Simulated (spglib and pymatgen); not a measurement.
CdI₂: a form to analyse

```cif
data_Cd6I12
_chemical_formula_sum 'Cd6 I12'
_space_group_name_H-M_alt 'P-3m1'
_space_group_IT_number 164
_space_group_name_Hall '-P 3 2"'
_cell_length_a 4.29189
_cell_length_b 4.29189
_cell_length_c 43.39683
_cell_angle_alpha 90.000
_cell_angle_beta 90.000
_cell_angle_gamma 120.000
loop_
_atom_site_label
_atom_site_type_symbol
_atom_site_symmetry_multiplicity
_atom_site_Wyckoff_symbol
_atom_site_fract_x
_atom_site_fract_y
_atom_site_fract_z
_atom_site_occupancy
Cd1 Cd 2 d 0.33333 0.66667 0.25000 1
Cd2 Cd 2 c 0.00000 0.00000 0.41670 1
Cd3 Cd 2 c 0.00000 0.00000 0.08340 1
I1 I 2 d 0.66667 0.33333 0.37710 1
I2 I 2 d 0.33333 0.66667 0.12310 1
I3 I 2 d 0.66667 0.33333 0.04360 1
I4 I 2 d 0.33333 0.66667 0.45630 1
I5 I 2 d 0.66667 0.33333 0.21030 1
I6 I 2 c 0.00000 0.00000 0.28960 1
```

Q: Which lines does a powder of this crystal give with Cu Kα radiation (λ = 1.54184 Å)?

A: Simulated powder pattern, Cu Kα, λ = 1.54184 Å (kinematic, ideal powder, no thermal factors, no anomalous dispersion; the 30 strongest lines at most, above 1 %, up to 2θ = 90°):

```json
[
 {"2θ (°)": "12.24", "d (Å)": "7.233", "I/Imax (%)": "53", "hkl": "(0006)"},
 {"2θ (°)": "24.62", "d (Å)": "3.616", "I/Imax (%)": "11", "hkl": "(0 0 0 12)"},
 {"2θ (°)": "24.73", "d (Å)": "3.600", "I/Imax (%)": "6.5", "hkl": "(1 0 -1 3)+(0 1 -1 3)"},
 {"2θ (°)": "26.08", "d (Å)": "3.417", "I/Imax (%)": "12", "hkl": "(1 0 -1 5)+(0 1 -1 5)"},
 {"2θ (°)": "26.97", "d (Å)": "3.306", "I/Imax (%)": "100", "hkl": "(0 1 -1 6)+(1 0 -1 6)"},
 {"2θ (°)": "27.99", "d (Å)": "3.188", "I/Imax (%)": "14", "hkl": "(1 0 -1 7)+(0 1 -1 7)"},
 {"2θ (°)": "29.12", "d (Å)": "3.066", "I/Imax (%)": "19", "hkl": "(0 1 -1 8)+(1 0 -1 8)"},
 {"2θ (°)": "30.36", "d (Å)": "2.944", "I/Imax (%)": "11", "hkl": "(1 0 -1 9)+(0 1 -1 9)"},
 {"2θ (°)": "31.70", "d (Å)": "2.823", "I/Imax (%)": "22", "hkl": "(0 1 -1 10)+(1 0 -1 10)"},
 {"2θ (°)": "33.11", "d (Å)": "2.705", "I/Imax (%)": "8.4", "hkl": "(1 0 -1 11)+(0 1 -1 11)"},
 {"2θ (°)": "34.61", "d (Å)": "2.592", "I/Imax (%)": "22", "hkl": "(0 1 -1 12)+(1 0 -1 12)"},
 {"2θ (°)": "36.17", "d (Å)": "2.484", "I/Imax (%)": "6.1", "hkl": "(0 1 -1 13)+(1 0 -1 13)"},
 {"2θ (°)": "37.79", "d (Å)": "2.381", "I/Imax (%)": "16", "hkl": "(1 0 -1 14)+(0 1 -1 14)"},
 {"2θ (°)": "39.47", "d (Å)": "2.283", "I/Imax (%)": "5.3", "hkl": "(0 1 -1 15)+(1 0 -1 15)"},
 {"2θ (°)": "41.20", "d (Å)": "2.191", "I/Imax (%)": "9.5", "hkl": "(1 0 -1 16)+(0 1 -1 16)"},
 {"2θ (°)": "42.11", "d (Å)": "2.146", "I/Imax (%)": "56", "hkl": "(1 1 -2 0)"},
 {"2θ (°)": "44.01", "d (Å)": "2.057", "I/Imax (%)": "13", "hkl": "(1 1 -2 6)"},
 {"2θ (°)": "44.81", "d (Å)": "2.023", "I/Imax (%)": "25", "hkl": "(1 0 -1 18)+(0 1 -1 18)"},
 {"2θ (°)": "49.38", "d (Å)": "1.845", "I/Imax (%)": "9.3", "hkl": "(1 1 -2 12)"},
 {"2θ (°)": "50.47", "d (Å)": "1.808", "I/Imax (%)": "10", "hkl": "(0 0 0 24)"},
 {"2θ (°)": "50.72", "d (Å)": "1.800", "I/Imax (%)": "17", "hkl": "(2 0 -2 6)+(0 2 -2 6)"},
 {"2θ (°)": "55.60", "d (Å)": "1.653", "I/Imax (%)": "5.4", "hkl": "(2 0 -2 12)+(0 2 -2 12)"},
 {"2θ (°)": "63.17", "d (Å)": "1.472", "I/Imax (%)": "9.0", "hkl": "(0 2 -2 18)+(2 0 -2 18)"},
 {"2θ (°)": "67.77", "d (Å)": "1.383", "I/Imax (%)": "25", "hkl": "(1 1 -2 24)"},
 {"2θ (°)": "67.97", "d (Å)": "1.379", "I/Imax (%)": "14", "hkl": "(1 2 -3 6)+(2 1 -3 6)"},
 {"2θ (°)": "69.76", "d (Å)": "1.348", "I/Imax (%)": "5.5", "hkl": "(0 1 -1 30)+(1 0 -1 30)"},
 {"2θ (°)": "72.13", "d (Å)": "1.310", "I/Imax (%)": "4.9", "hkl": "(1 2 -3 12)+(2 1 -3 12)"},
 {"2θ (°)": "76.96", "d (Å)": "1.239", "I/Imax (%)": "9.3", "hkl": "(3 0 -3 0)"},
 {"2θ (°)": "78.86", "d (Å)": "1.214", "I/Imax (%)": "9.5", "hkl": "(2 1 -3 18)+(1 2 -3 18)"},
 {"2θ (°)": "79.99", "d (Å)": "1.199", "I/Imax (%)": "5.3", "hkl": "(1 1 -2 30)"}
]
```

Structure: Materials Project mp-567402, relaxed with DFT. By spglib and pymatgen, symprec 0.01 Å.
